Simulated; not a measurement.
An input:

Input:
```yaml
crystal:
  lattice:
    - [3.0045896556, 0.0, 0.0]
    - [0.0, 3.0045896556, 0.0]
    - [0.0, 0.0, 3.3646885069]
  atoms:
    - { symbol: Nb, position: [0.0, 0.0, 0.0] }
    - { symbol: Ru, position: [0.5, 0.5, 0.5] }
kpoints:
  mp_grid: { grid: [14, 14, 12] }
  band_path:
    path:
      - [[0.0, 0.0, 0.0], [0.0, 0.5, 0.0], [0.5, 0.5, 0.0], [0.0, 0.0, 0.0], [0.0, 0.0, 0.5], [0.0, 0.5, 0.5], [0.5, 0.5, 0.5], [0.0, 0.0, 0.5]]  # Γ-X-M-Γ-Z-R-A-Z
      - [[0.0, 0.5, 0.0], [0.0, 0.5, 0.5]]  # X-R
      - [[0.5, 0.5, 0.0], [0.5, 0.5, 0.5]]  # M-A
    npoints: 12
basis: { xc_grid: 2 }
hamiltonian:
  xc: lda
  pseudopotentials: { kind: paw }
scf:
  n_extra_bands: 8
  convergence: { dr2_threshold: 0.0000000001 }
  occupations: { method: gaussian, width: 0.1 }
checkpoint: { write: metal.run }
output:
  forces: true
  stress: true
  eigenvalues: true
  cutoff_correction: 700 eV
  dos:
    e_range: [-15.0, 12.0]
    de: 0.05
    nscf_kmesh: { grid: [21, 21, 18] }
    projected: { site_lists: { cell: [Nb, Ru] } }
```

Task: How many symmetry operations and irreducible k-points will the run report?

Result: 16 operations, 252 of 2352 k-points.

Task: With a cutoff of 420 eV, how many plane waves at Γ?

Result: 595.

It took about 40 core-seconds (a rough figure) on shared server cores.

Space group P4/mmm (L1₀ or tetragonal B2). The workflow started from a Materials Project entry (that database holds measured and hypothetical structures alike); the Crystallography Open Database files this formula in space group No. 123, but the cells were not matched. Its standing as an ambient phase is unchecked. The cell was relaxed with LDA under the symmetry of its start; of distortions, only those at the zone centre were tested. No spin polarisation was allowed.

Potentials: the later of the program's two PAW sets.

The program is a plane-wave DFT code.
